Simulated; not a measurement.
**Si₅W and its competing phases**

Level of theory: DFT PBE, scalar-relativistic, plane waves, PAW. All cells share a 420 eV cutoff and Γ-centred k meshes spaced at most about 0.3 Å⁻¹ (about 0.25 or finer for metals, 2π included). No spin polarisation.

The zero of energy is the elements' standard structures at the same level; no fitted shifts are applied.

These are static total energies at zero pressure. These runs have no spin–orbit coupling, which can matter for W.

The competitors are the elements and 5 reference phases of this chemical system (from databases or known types: Si2W, Si2W3, Si3W5, SiW, SiW3), relaxed at the same level; other known phases may be missing.

The candidate was reached from: TbCo5 type (P6/mmm).

```cif
data_structure
_symmetry_space_group_name_H-M 'P6/mmm'
_symmetry_Int_Tables_number 191
_cell_length_a 4.7083
_cell_length_b 4.7083
_cell_length_c 4.6876
_cell_angle_alpha 90.000
_cell_angle_beta 90.000
_cell_angle_gamma 120.000
_cell_volume 89.99
loop_
_atom_site_label
_atom_site_type_symbol
_atom_site_symmetry_multiplicity
_atom_site_Wyckoff_symbol
_atom_site_fract_x
_atom_site_fract_y
_atom_site_fract_z
_atom_site_occupancy
Si1 Si 2 c 0.33333 0.66667 0.00000 1
Si2 Si 3 g 0.50000 0.00000 0.50000 1
W1 W 1 a 0.00000 0.00000 0.00000 1
```

**Question.** Into what would it decompose?

**Answer.** Its formation energy is 0.754 eV/atom. The lowest competing mixture at this composition is this:

```tsv
phase	space group	source	share of atoms	ΔE_f (eV/atom)
Si	-	element	0.5000	-0.0007
Si2W	I4/mmm (No. 139)	Materials Project	0.5000	-0.339
```

The lowest database cell of Si (-0.0007) lies slightly below the reference, hence the non-zero entry.

The mixture lies at -0.170 eV/atom, and the candidate lies 0.92 eV/atom above it. The candidate matches no cell in the subsets of the Crystallography Open Database and the Materials Project at hand. A phase this far over the hull is unlikely to be made. It holds Si–Si nets (shortest 2.35 Å).
